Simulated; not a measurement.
The relaxed structure here is a generated cell of BeTe: the first start was made by a random draw of sites in a space group, and the end was not matched to a known phase here, so it may be hypothetical.

One stationary structure of BeTe. All values below come from PBEsol (plane waves to 420 eV, PAW, scalar-relativistic).

```cif
data_BeTe
_chemical_formula_sum 'Be1 Te1'
_space_group_name_H-M_alt 'P 1'
_space_group_IT_number 1
_cell_length_a 3.62451
_cell_length_b 3.62451
_cell_length_c 3.08713
_cell_angle_alpha 90.000
_cell_angle_beta 90.000
_cell_angle_gamma 90.000
loop_
_space_group_symop_operation_xyz
  'x, y, z'
loop_
_atom_site_label
_atom_site_type_symbol
_atom_site_fract_x
_atom_site_fract_y
_atom_site_fract_z
_atom_site_occupancy
Be1 Be 0.50000 0.50000 0.50000 1
Te1 Te 0.00000 0.00000 0.50000 1
```

Find the space group and the Wyckoff positions (tolerance 0.01 Å).

Space group P4/mmm (No. 123); a = b = 3.6245 Å, c = 3.0871 Å, α = β = γ = 90.00°

| atom | site | symmetry | x | y | z |
|---|---|---|---|---|---|
| Be | 1d | 4/mmm | 0.5000 | 0.5000 | 0.5000 |
| Te | 1b | 4/mmm | 0.0000 | 0.0000 | 0.5000 |

Give the shortest distances between elements (the closest pairs, up to four, under 3.6 Å).

Be–Te 2.56 Å; Be–Be 3.09 Å; Te–Te 3.09 Å.

| Property | Value |
|---|---|
| Volume per atom | 20.28 Å³ |
| Band gap | zero (metallic) |
| Density of states at the Fermi level | about 0.53 states/eV/atom (0.05 eV Fermi–Dirac broadening, 13×13×15 k-mesh) |

No spin polarisation in the result.

The run could not lose the symmetry of its start: the end is stationary, and may be a saddle point rather than a minimum.
